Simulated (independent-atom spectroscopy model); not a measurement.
## X-ray reflectivity of Si₃N₄ / Si

Calculated: specular X-ray reflectivity by Parratt recursion with Névot-Croce roughness and Henke factors; no beam divergence or background; θ is the grazing angle of incidence, not 2θ. Photon energy 8047.8 eV; layers from the top.

| layer | density (g/cm³) | thickness (nm) | roughness of its top (nm) |
| --- | --- | --- | --- |
| Si₃N₄ | 2.76 | 10.1 | 0.36 |
| Si | 2.33 | substrate | 0.71 |

(θ (°), log₁₀ R): (0.100, -0.01), (0.150, -0.01), (0.200, -0.02), (0.250, -0.55), (0.300, -1.03), (0.350, -1.46), (0.400, -1.88), (0.450, -2.26), (0.500, -2.52), (0.550, -2.65), (0.600, -2.72), (0.650, -2.81), (0.700, -2.94), (0.750, -3.10), (0.800, -3.30), (0.850, -3.50), (0.900, -3.65), (0.950, -3.73), (1.000, -3.76), (1.050, -3.80), (1.100, -3.86), (1.150, -3.97), (1.200, -4.10), (1.250, -4.24), (1.300, -4.36), (1.350, -4.45), (1.400, -4.49), (1.450, -4.52), (1.500, -4.57), (1.550, -4.63), (1.600, -4.73), (1.650, -4.83), (1.700, -4.93), (1.750, -5.02), (1.800, -5.08), (1.850, -5.12), (1.900, -5.17), (1.950, -5.22), (2.000, -5.29), (2.050, -5.37)

The reflectivity stays below one half from 0.25° on. Away from its ends the grid shows no minima deeper than 0.02 in log₁₀ R, and log₁₀ R is -5.4 at 2.05°.
